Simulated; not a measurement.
Data:

YN (rock salt, space group No. 225), a = b = c = 4.8957 Å, α = β = γ = 90.00°; the cell used has 2 atoms.

This is the r²SCAN-relaxed structure.

Question: All from r²SCAN in a plane-wave PAW code, unless another level is named. Give the smallest direct gap on the standard path.

Answer: 0.98 eV.

Question: Next, the hole effective mass, band 3 of 3 at the edge?

Answer: 0.17 along [100], 0.23 along [110], 0.27 along [111] (mₑ).

Question: Next, the hole effective mass, band 1 of 3 at the edge?

Answer: 1.1 along [100], 1.1 along [110], 0.49 along [111] (mₑ).

Question: What about the weight of the valence-edge state by species (Voronoi cells)?

Answer: N 93 %, Y 7 %.

Question: What about the weight of the conduction-edge state by species (Voronoi cells)?

Answer: Y 67 %, N 33 %.

Question: Predict the valence-band maximum.

Answer: at Γ.

Space group Fm-3m (rock salt). Symmetry was held in the r²SCAN relaxation. The run is not spin-polarised. Scalar-relativistic: spin–orbit coupling is off unless named, which matters more the heavier the elements.

Potentials: the later of the program's two PAW sets.
